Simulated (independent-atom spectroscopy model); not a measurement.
# CsPrS₂: ion backscattering

Material: CsPrS₂, density 4.395 g/cm³ (from a DFT-relaxed cell). Calculated for a thin film: kinematic factor at the mean atomic weight, Rutherford cross section in the laboratory frame with L'Ecuyer screening, area = atoms × cross section. Energy loss, isotope splitting and nuclear resonances are left out, resolution is ideal, and atoms about as light as the ion give no peak.

Conditions: 1 MeV ⁴He ions, scattering angle 150°.

```
energy (keV)  assignment  relative intensity  kinematic factor  cross section (b/sr)
         626           S                14.6            0.6259                  1.48
         894          Cs                87.1            0.8937                  17.6
         899          Pr               100.0            0.8994                  20.2
```

Question: How do the shares of the listed intensity compare with the atomic fractions?

Answer: Pr: 49.6 % of the intensity, 25.0 % of the atoms; Cs: 43.2 % of the intensity, 25.0 % of the atoms; S: 7.2 % of the intensity, 50.0 % of the atoms. The Rutherford cross section grows roughly as Z².
